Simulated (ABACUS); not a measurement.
Worked example: self-consistent single point of TePb (Fm-3m, 8 atoms in the cell; from Materials Project mp-19717, changed as shown) in ABACUS.

Computed with PBE, PseudoDojo 0.5 standard norm-conserving PBE (tails mended) pseudopotentials (plane waves; ABACUS).

The change in words: lattice scaled by 0.98. Reference geometry (Fm-3m):
```
TePb
1.0
    6.54179     0.00000     0.00000
    0.00000     6.54179     0.00000
    0.00000     0.00000     6.54179
Te Pb
4 4
Direct
  0.00000   0.00000   0.00000
  0.00000   0.50000   0.50000
  0.50000   0.00000   0.50000
  0.50000   0.50000   0.00000
  0.50000   0.00000   0.00000
  0.50000   0.50000   0.50000
  0.00000   0.00000   0.50000
  0.00000   0.50000   0.00000
```

Reference input (self-consistent single point, DFT, PBE, plane waves, PseudoDojo 0.5 standard norm-conserving PBE (tails mended) pseudopotentials): KPT = Gamma 4 4 4 0 0 0; basis_type = pw; ecutwfc = 82.3 Ry; smearing_method = fd; smearing_sigma = 0.00367493 Ry; potentials = PseudoDojo 0.5 standard norm-conserving PBE (tails mended); symmetry = 1; symmetry_prec = 1e-05; ks_solver = dav; scf_nmax = 100; scf_thr = 1.0e-09 Ry; mixing_type = broyden. This run's input differs from it in these lines:

```diff
@@ -27,5 +27,5 @@
 LATTICE_VECTORS
-  12.3621914648    0.0000000000    0.0000000000
-   0.0000000000   12.3621914648    0.0000000000
-   0.0000000000    0.0000000000   12.3621914648
+  12.1149472576    0.0000000000    0.0000000000
+   0.0000000000   12.1149472576    0.0000000000
+   0.0000000000    0.0000000000   12.1149472576
```

The program printed (abridged):

```
 SELF-CONSISTENT
 -------------------------------------------

                                 init_chg = atomic

 PW ALGORITHM --------------- ION=   1  ELEC=   1--------------------------------

 Notice: Threshold on eigenvalues was too large.

 Density error is 0.121558762603
                          Error Threshold = 0.000103542707834
 E_KohnSham     -1397.5807827198     -19015.0620602894
 E_Fermi        0.7122059481         9.6900590433

 PW ALGORITHM --------------- ION=   1  ELEC=   2--------------------------------

 Density error is 0.0179246484764
                          Error Threshold = 0.000101298968836
   [... lines left out ...]

 Density error is 4.23689976569e-09
                          Error Threshold = 1.48570249333e-11
 E_KohnSham     -1397.5892876808     -19015.1777762202
 E_Fermi        0.7187301586         9.7788254811

 PW ALGORITHM --------------- ION=   1  ELEC=  10--------------------------------

 Density error is 1.49173998667e-10
                          Error Threshold = 3.53074980474e-12
 E_KohnSham     -1397.5892876821     -19015.1777762373
 E_KS(sigma->0) -1397.5892837849     -19015.1777232137
 E_entropy(-TS) -0.0000077943        -0.0001060472
 E_Fermi        0.7187301473         9.7788253279
 charge density convergence is achieved
 final etot is -19015.177776 eV
 EFERMI = 9.7788253279 eV

 STATE ENERGY(eV) AND OCCUPATIONS    NSPIN == 1
   [... 70 lines left out ...]

 TOTAL-FORCE (eV/Angstrom)
                       Te1         0.0000000000         0.0000000000         0.0000000000
                       Te2         0.0000000000         0.0000000000         0.0000000000
                       Te3         0.0000000000         0.0000000000         0.0000000000
                       Te4         0.0000000000         0.0000000000         0.0000000000
                       Pb1         0.0000000000         0.0000000000         0.0000000000
                       Pb2         0.0000000000         0.0000000000         0.0000000000
                       Pb3         0.0000000000         0.0000000000         0.0000000000
   [... lines left out ...]

 TOTAL-STRESS (KBAR)
        31.8611589765         0.0000000000         0.0000000000
         0.0000000000        31.8611589765         0.0000000000
        -0.0000000000         0.0000000000        31.8611589765
 TOTAL-PRESSURE: 31.861159 KBAR

 --------------------------------------------
 !FINAL_ETOT_IS -19015.1777762372585130 eV
 --------------------------------------------
```

The run converged in 10 iterations. Against the reference run the free energy goes up by 22.2 meV/atom, the pressure goes from 0.39 to 3.19 GPa and the gap on the mesh goes from 0.809 to 0.683 eV.

Spin-orbit coupling is left out, which matters for bands and gaps with elements this heavy. The structure comes from a collection of computed structures, made at another level of theory; the collection holds predicted forms beside known ones.

Cost on one core: around 4 core-minutes (rough).

“Tails mended”: in these copies of the files the far tail of each local potential was reset to the Coulomb form.
